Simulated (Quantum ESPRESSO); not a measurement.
Field gradients of LiSO3F from PBE PAW (JTH datasets; density from pw.x of a modified build of Quantum ESPRESSO, gradients reconstructed from it by a script). The input of pw.x:

```
&CONTROL
  calculation = 'scf'
  prefix = 'x'
  pseudo_dir = './pseudo'
  outdir = './out'
  tprnfor = .true.
/
&SYSTEM
  ibrav = 0
  nat = 12
  ntyp = 4
  ecutwfc = 45
  ecutrho = 180
  occupations = 'fixed'
  nbnd = 38
/
&ELECTRONS
  conv_thr = 1e-11
/
ATOMIC_SPECIES
Li 6.940 Li.GGA_PBE-JTH.UPF
S 32.060 S.GGA_PBE-JTH.UPF
O 15.999 O.GGA_PBE-JTH.UPF
F 18.998 F.GGA_PBE-JTH.UPF
CELL_PARAMETERS angstrom
    4.306235000000    -3.844240000000     0.000000000000
    4.306235000000     3.844240000000     0.000000000000
   -0.151598000000     0.000000000000     5.305535000000
ATOMIC_POSITIONS crystal
Li     0.807120000000     0.192880000000     0.000000000000
Li     0.192880000000     0.807120000000     0.000000000000
S      0.708060000000     0.708060000000     0.744430000000
S      0.291940000000     0.291940000000     0.255570000000
O      0.214320000000     0.534440000000     0.210680000000
O      0.785680000000     0.465560000000     0.789320000000
O      0.465560000000     0.785680000000     0.789320000000
O      0.534440000000     0.214320000000     0.210680000000
O      0.130620000000     0.130620000000     0.158370000000
O      0.869380000000     0.869380000000     0.841630000000
F      0.728450000000     0.728450000000     0.445770000000
F      0.271550000000     0.271550000000     0.554230000000
K_POINTS automatic
4 4 4 0 0 0
```
Geometry: a computed entry of the Materials Project; it was not checked against measured cells. It is LiSO3F in C2/m; whether this form has been observed was not checked. Stability against distortions was not tested. Forces on the atoms reach 0.26 eV/Å at this level.

Vzz is the sum of three terms, each taken along its main axis: the smooth valence density, the ions (nucleus and frozen core) with the augmentation charges of all other spheres, and the all-electron minus smooth density in the atom's own sphere. The split hangs on the datasets.  Cores are frozen. Against all-electron runs on small test molecules, this scheme's |Vzz| missed by −3 % on S, −2 to +6 % on O, −6 to +4 % (−29 % in KF) on F.

```csv
site,smooth valence density,ions and other spheres,own sphere,Vzz (a.u.)
"S (atoms 3, 4)",0.422,-0.243,___,___
"O1 (atoms 5, 6, 7, 8)",-0.443,0.810,___,___
"O2 (atoms 9, 10)",-0.431,0.806,___,___
"F (atoms 11, 12)",-0.172,0.627,___,___
```

Question: What belongs in the gaps?

Answer: 
- S (atoms 3, 4), own sphere: 0.712
- S (atoms 3, 4), Vzz (a.u.): 0.891
- O1 (atoms 5, 6, 7, 8), own sphere: 0.990
- O1 (atoms 5, 6, 7, 8), Vzz (a.u.): 1.357
- O2 (atoms 9, 10), own sphere: 1.042
- O2 (atoms 9, 10), Vzz (a.u.): 1.417
- F (atoms 11, 12), own sphere: 2.128
- F (atoms 11, 12), Vzz (a.u.): 2.583
